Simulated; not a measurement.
**Ba2CuBrO2: energy from the work of forces and stress**

```xyz
6
Lattice="2.1405 1.2358 9.8057 -2.1405 1.2358 9.8057 0.0000 -2.4716 9.8057" Properties=species:S:1:pos:R:3 pbc="T T T"
Ba    0.0000    0.0000   21.9892
Ba    0.0000    0.0000    7.4278
Cu    0.0000    0.0000   14.7085
Br    0.0000    0.0000    0.0000
O     0.0000    0.0000   12.9141
O     0.0000    0.0000   16.5029
```

Method: DFT r2SCAN, scalar-relativistic, plane waves, PAW.

Settings: cutoff 500 eV, Γ-centred mesh 6×6×6 on the computed 6-atom cell, Gaussian smearing of 0.02 eV; no spin polarisation.

At the start the stress (GPa, compression positive, xx yy zz yz xz xy) is 0.28 0.28 -0.23 0.00 0.00 0.00 and the forces (eV/Å) are Ba1 (0.00, 0.00, 0.23); Ba2 (0.00, 0.00, -0.23); Cu3 (0.00, 0.00, 0.00); Br4 (0.00, 0.00, 0.00); O5 (0.00, 0.00, -0.01); O6 (0.00, 0.00, 0.01). Each variant moves atoms by u and then strains the cell by ε, so an atom ends at (r + u)(1 + ε); shears are tensor components, each standing twice in ε. The starting volume is 155.63 Å³.

Variant 1: strain (xx yy zz yz xz xy, %) 4.59 -0.32 1.48 -1.87 -3.00 -0.60, moves (Å) Ba1 (0.023, 0.001, -0.011); Ba2 (0.002, -0.011, -0.004); Cu3 (-0.001, 0.000, 0.009); Br4 (0.002, -0.039, 0.024); O5 (-0.011, 0.011, -0.021); O6 (-0.014, 0.040, 0.004). There the stress is -2.56 -1.60 -3.57 0.45 1.17 0.63 GPa and the forces (eV/Å) are Ba1 (-0.17, 0.02, 0.37); Ba2 (0.07, 0.08, -0.30); Cu3 (-0.02, 0.09, -0.45); Br4 (-0.01, 0.05, -0.11); O5 (0.20, -0.07, 0.69); O6 (-0.06, -0.16, -0.20).

Variant 2: strain (xx yy zz yz xz xy, %) 4.26 4.26 -4.74 0.00 0.00 0.00, moves (Å) Ba1 (0.000, 0.000, -0.021); Ba2 (0.000, 0.000, 0.021); O5 (0.000, 0.000, 0.102); O6 (0.000, 0.000, -0.102). There the stress is -3.51 -3.51 17.04 0.00 0.00 0.00 GPa and the forces (eV/Å) are Ba1 (0.00, 0.00, 0.98); Ba2 (0.00, 0.00, -0.98); Cu3 (0.00, 0.00, 0.00); Br4 (0.00, 0.00, 0.00); O5 (0.00, 0.00, -6.16); O6 (0.00, 0.00, 6.16).

Variant 3: strain (xx yy zz yz xz xy, %) -1.72 -1.72 -3.22 0.00 0.00 0.00, moves (Å) Ba1 (0.000, 0.000, 0.046); Ba2 (0.000, 0.000, -0.046); O5 (0.000, 0.000, -0.167); O6 (0.000, 0.000, 0.167). There the stress is 6.01 6.01 -3.15 0.00 0.00 0.00 GPa and the forces (eV/Å) are Ba1 (0.00, 0.00, -0.79); Ba2 (0.00, 0.00, 0.79); Cu3 (0.00, 0.00, 0.00); Br4 (0.00, 0.00, 0.00); O5 (0.00, 0.00, 2.31); O6 (0.00, 0.00, -2.31).

Problem. Estimate each change of free energy from forces and stresses by the trapezoid rule along the path (r + tu)(1 + tε), t from 0 to 1, and compare with the computed change.

Solution. The derivative of the energy along the path is −F·u(1 + tε) for the atoms and −V σ(1 + tε)⁻¹ : ε for the cell, with F, σ and V taken at t (σ positive in compression; 1 eV/Å³ = 160.2 GPa). Averaging t = 0 and t = 1 gives, in meV per atom:
```
variant work on atoms work on cell sum computed
      1            3.5          20.1   23.6      25.1
      2          103.7          92.4  196.1     175.7
      3           66.1           8.1   74.2      79.2
```

The rule is exact for a quadratic energy surface and overshoots a term ct³ by c/2, so the difference between the last two columns measures the net anharmonic part along the path (terms of opposite sign can cancel, and the finite basis adds a little): 6 to 12 % here.

Cost: 4 runs of about 4.6 core-minutes in all, on Arm Neoverse V2 (shared hosts).